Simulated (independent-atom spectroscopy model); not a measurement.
**Electron-excited X-ray lines of Li₃Mn₃OF₇**

Material: Li₃Mn₃OF₇, density 3.203 g/cm³ (from a DFT-relaxed cell). Calculated thin-foil intensities (RBEB ionisation, xraylib yields and rates) for an ideal detector. Only a fixed set of main lines is modelled (Kα, Kβ; from Sc Lℓ, Lη, Lα, Lβ1-4,6,15, Lγ1-3; from Gd Mα and Mβ, which are rough), and Siegbahn partners within 80 eV are merged at their weighted mean. Lines under 0.5 % are left out.

Conditions: 60 keV beam, spectrum up to 40 keV.

| energy (keV) | assignment | relative intensity |
| --- | --- | --- |
| 0.525 | O Kα1,2 | 12.8 |
| 0.556 | Mn Lℓ | 6.4 |
| 0.568 | Mn Lη | 1.9 |
| 0.637 | Mn Lα1,2 | 47.9 |
| 0.648 | Mn Lβ1 | 14.8 |
| 0.677 | F Kα1,2 | 100.0 |
| 0.720 | Mn Lβ3,4 | 2.9 |
| 5.895 | Mn Kα1,2 | 59.5 |
| 6.490 | Mn Kβ1,3 | 8.0 |

No peak is listed for Li: its lines are not excited, lie outside the range or fall under the cut.
